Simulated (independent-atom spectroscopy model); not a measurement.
# Eu₂Be₂SiO₇: X-ray fluorescence

Material: Eu₂Be₂SiO₇, density 5.614 g/cm³ (from a DFT-relaxed cell). Calculated with the Sherman equation for a thick sample under monochromatic light: primary fluorescence only, ideal detector. Only a fixed set of main lines is modelled (Kα, Kβ; from Sc Lℓ, Lη, Lα, Lβ1-4,6,15, Lγ1-3; from Gd Mα and Mβ, which are rough), and Siegbahn partners within 80 eV are merged at their weighted mean. Lines under 1 keV or 0.3 % are left out.

Input settings:

```yaml
task: "xrf"
elements: ["Eu", "Be", "Si", "O"]
counts: [2, 2, 1, 7]
density: 5.614   # g/cm^3
photon_energy: 59.54   # keV
incidence_angle: 60   # deg
take_off_angle: 40   # deg
```

Conditions: 59.54 keV photons, incidence 60°, take-off 40° from the surface.

```
energy (keV)  assignment  relative intensity  depth (μm)
       5.843    Eu Lα1,2                0.91         6.4
       6.457      Eu Lβ1                0.64         8.2
      40.902      Eu Kα2                54.5         110
      41.542      Eu Kα1               100.0         120
      46.905      Eu Kβ3                11.8         130
      47.038      Eu Kβ1                22.9         130
      48.253      Eu Kβ2                 8.0         130
```

The depth is the 1/e sampling depth of each line in this geometry.

No peak is listed for Be, Si, O: its lines are not excited, lie outside the range or fall under the cut.
